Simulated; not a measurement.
Sb$_{2}$S$_{3}$:
```xyz
20
Lattice="11.5279 0.0000 0.0000 0.0000 3.8393 0.0000 0.0000 0.0000 11.2483" Properties=species:S:1:pos:R:3 pbc="T T T"
Sb     5.4151     0.9598     3.6721
Sb     0.3489     2.8795     9.2963
Sb    11.1791     0.9598     1.9521
Sb     6.1128     2.8795     7.5762
Sb     4.0748     2.8795     0.3885
Sb     1.6892     0.9598     6.0126
Sb     9.8388     2.8795     5.2357
Sb     7.4531     0.9598    10.8599
S      3.4154     0.9598     2.1377
S      2.3485     2.8795     7.7619
S      9.1794     0.9598     3.4864
S      8.1125     2.8795     9.1106
S      6.3325     2.8795     1.3706
S     10.9594     0.9598     6.9948
S      0.5685     2.8795     4.2536
S      5.1954     0.9598     9.8777
S      4.3344     2.8795     4.9360
S      1.4295     0.9598    10.5601
S     10.0984     2.8795     0.6882
S      7.1935     0.9598     6.3124
```

Relaxed with r²SCAN+D4.

**Question.** Map the valence electron density (e/Å³), cut off at 0.8 on the plane through (0.470, 0.250, 0.326) spanned by u = [1, 0, 0] and v = [0, 0, 1] in lattice vectors, from r²SCAN+D4 (plane waves, PAW).

**Answer.** x is the fraction of u, y of v (the angle between them is 90°; rows are the nearest grid lines); atoms in the plane: Sb at (0.00, 0.00), Sb at (0.50, 0.85), Sb at (0.68, 0.21), Sb at (0.18, 0.64), S at (0.83, 0.86), S at (0.33, 0.98), S at (0.48, 0.30), S at (0.98, 0.55), S at (0.65, 0.61), S at (0.15, 0.23).
```
|@@@@=.  .-%@@-%@@=..            ..:-@@@@|
|@@@*:.  .:#@@@@@@+=--:.      :-+***+#@@@|
|@@*-.    .=%@@@@#**%%+-.    .=%@@@@#**@@|
|...        .:---=%@@@@@-.  .-%@@.#@@+::.|
|               .:%@@@@@-.   :*@@@@@#-.  |
|     ....       .:+@@*-:.    .-+**=:.   |
|    ..::::.     ..:--::...    .::::..   |
|  ..-%@@@@+:.       ..:=**+=:.          |
|=--=@@@@@@@=.       .:*@@@@@%-.   ..:===|
|@@@#%@@@@@#-.       .-#@@.#@@=.   .=@@@@|
|%@@#*#@@@%=.        .:*@@@@@%-.   :*@@*%|
|@@@=:::::..          .:=+**=:.    :+@@%@|
|%*-.                   ....        :=#@%|
|...               ...                ...|
|                 .:-:..                 |
|  ...:::..     .-#@@@*-.. ..            |
| .:=#@@@%=:    :*@@ @@*=-===-:.         |
| .-#@@:%@@=.   :+@@@@@##@@@@@*:.        |
| .-%@@.*@@=.   .-*@@%**@@@@@@@-.        |
| .:=%@@@@+:.    ..::.:-*@@@@@@-.        |
|....::-:..   ....     .:=*%#+-.      ...|
|@@+-..    .:=++=:.      ....       .:+%@|
|@@@*:.   .-*@@@%=:.               .:=@@@|
|@@@@=.  .-%@@-%@@=..            ..:-@@@@|
```
Scale: ten equal steps from 0.007 (start of ' ') to 0.800 (end of '@'), in the order ' .:-=+*#%@'; x runs from 0.000 to 1.00, y from 0.000 (bottom) to 1.00 (top).

The density is the valence pseudo-density with augmentation charge, so density and ELF within about 1 Å of a nucleus are not all-electron values.

Space group Pnma. The r²SCAN+D4 relaxation kept the symmetry of its start. Scalar-relativistic: spin–orbit coupling is off unless named, which matters more the heavier the elements.

Potentials: the later of the program's two PAW sets.
